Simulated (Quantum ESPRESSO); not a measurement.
## Band energies of Rb₂O

```
Rb2O
1.0
    4.79639     0.00000     0.00000
    0.00000     6.75744     0.00000
    0.00000     0.00000     4.77067
O Rb
2 4
Direct
  0.00000   0.00000   0.00000
  0.50000   0.50000   0.50000
  0.50308   0.74949   0.00000
  0.49692   0.25051   0.00000
  0.00308   0.75051   0.50000
  0.99692   0.24949   0.50000
```

PBEsol (pw.x of Quantum ESPRESSO, ONCV potentials, no spin-orbit coupling); path ΓXSYΓZURTZ,YT,UX,SR; energies in eV from the valence-band maximum.

```csv
k (1/Å),point,band 20,band 21,band 22,band 23,band 24,band 25,band 26,band 27
0.00,Γ,-0.67,-0.67,-0.66,-0.01,0.00,1.38,2.66,4.47
0.44,,-0.50,-0.38,-0.36,-0.20,-0.16,2.78,2.96,4.65
0.66,X,-0.42,-0.32,-0.32,-0.26,-0.26,3.08,3.08,4.95
0.88,,-0.60,-0.20,-0.20,-0.17,-0.17,3.11,3.11,4.78
1.31,S,-0.79,-0.01,-0.01,0.00,0.00,2.66,2.66,5.34
1.75,,-0.60,-0.21,-0.21,-0.17,-0.17,3.12,3.12,4.79
1.97,Y,-0.42,-0.32,-0.32,-0.27,-0.27,3.09,3.09,4.96
2.41,,-0.66,-0.62,-0.57,-0.06,-0.04,1.86,2.78,4.60
2.63,Γ,-0.67,-0.67,-0.66,-0.01,0.00,1.38,2.66,4.47
2.86,,-0.79,-0.56,-0.55,-0.09,-0.08,1.92,2.97,4.60
3.09,Z,-0.89,-0.31,-0.31,-0.30,-0.30,3.00,3.00,4.13
3.26,,-0.80,-0.31,-0.31,-0.30,-0.30,3.05,3.05,4.29
3.59,,-0.39,-0.30,-0.30,-0.28,-0.28,3.32,3.32,5.48
3.75,U,-0.33,-0.28,-0.28,-0.27,-0.27,3.41,3.41,5.84
3.91,,-0.32,-0.29,-0.29,-0.24,-0.24,3.31,3.31,5.79
4.41,R,-0.34,-0.33,-0.33,-0.05,-0.05,2.98,2.98,5.34
4.73,,-0.33,-0.30,-0.30,-0.17,-0.17,3.12,3.12,5.60
5.06,T,-0.34,-0.28,-0.28,-0.27,-0.27,3.43,3.43,5.83
5.39,,-0.60,-0.32,-0.32,-0.29,-0.29,3.17,3.17,4.78
5.72,Z,-0.89,-0.31,-0.31,-0.30,-0.30,3.00,3.00,4.13
5.72,Y,-0.42,-0.32,-0.32,-0.27,-0.27,3.09,3.09,4.96
6.03,,-0.36,-0.29,-0.29,-0.28,-0.28,3.33,3.33,5.60
6.18,T,-0.34,-0.28,-0.28,-0.27,-0.27,3.43,3.43,5.83
6.18,U,-0.33,-0.28,-0.28,-0.27,-0.27,3.41,3.41,5.84
6.49,,-0.39,-0.31,-0.31,-0.26,-0.26,3.16,3.16,5.14
6.65,X,-0.42,-0.32,-0.32,-0.26,-0.26,3.08,3.08,4.95
6.65,S,-0.79,-0.01,-0.01,0.00,0.00,2.66,2.66,5.34
7.11,R,-0.34,-0.33,-0.33,-0.05,-0.05,2.98,2.98,5.34
```

The PBEsol gap is 1.38 eV and nearly direct: the edges lie at S and Γ, the smallest direct gap within 0.02 eV of it. Another valence extremum on the path lies within 0.02 eV, too close to call.

Geometry of the Materials Project entry, not relaxed at this level.

The structure is a Materials Project entry; no match was found in the copy of COD used, and its stability was not checked.

Letters of k points follow the standard setting of the lattice, whose axes may be ordered differently from the printed cell.
